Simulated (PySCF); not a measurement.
A molecule has these computed properties:

| Property | Value |
|---|---|
| orbital gap (PBE/def2-TZVP, PySCF; gas phase, geometry PBE0-D3(BJ)/def2-SVP) | 5.05 eV |
| orbital gap (M06-2X/def2-TZVP, PySCF; gas phase, geometry PBE0-D3(BJ)/def2-SVP) | 9.44 eV |
| highest occupied level (M06-2X/def2-TZVP, PySCF; gas phase, geometry PBE0-D3(BJ)/def2-SVP) | -9.76 eV |
| highest occupied level (PBE/def2-TZVP, PySCF; gas phase, geometry PBE0-D3(BJ)/def2-SVP) | -7.08 eV |
| dipole moment (PBE/def2-TZVP, PySCF; gas phase, geometry PBE0-D3(BJ)/def2-SVP) | 3.72 D |
| mean static polarisability (PBE/def2-TZVP, PySCF; gas phase, geometry PBE0-D3(BJ)/def2-SVP) | 81.1 bohr³ |
| dipole moment (M06-2X/def2-TZVP, PySCF; gas phase, geometry PBE0-D3(BJ)/def2-SVP) | 3.90 D |
| mean static polarisability (M06-2X/def2-TZVP, PySCF; gas phase, geometry PBE0-D3(BJ)/def2-SVP) | 75.7 bohr³ |

Question: Identify it.
A) C3H6BNO2 (SMILES C/N=C1\COB1O)
B) CH5Cl2InO (SMILES CO.[Cl][InH][Cl])
C) C2H8BCl2N (SMILES CNC.ClBCl)
D) CH7InN2 (SMILES [CH3][In]([NH2])[NH2])

Answer: B, CH5Cl2InO (SMILES CO.[Cl][InH][Cl]). The others differ: CH7InN2 (SMILES [CH3][In]([NH2])[NH2]) has orbital gap 3.71 eV (PBE/def2-TZVP, PySCF; gas phase, geometry PBE-D3(BJ)/def2-SVP) and highest occupied level -5.20 eV (PBE/def2-TZVP, PySCF; gas phase, geometry PBE-D3(BJ)/def2-SVP); C3H6BNO2 (SMILES C/N=C1\COB1O) has orbital gap 3.42 eV (PBE/def2-TZVP, PySCF; gas phase, geometry PBE-D3(BJ)/def2-SVP) and highest occupied level -5.66 eV (PBE/def2-TZVP, PySCF; gas phase, geometry PBE-D3(BJ)/def2-SVP); C2H8BCl2N (SMILES CNC.ClBCl) has dipole moment 6.11 D (PBE/def2-TZVP, PySCF) and orbital gap 5.83 eV (PBE/def2-TZVP, PySCF).
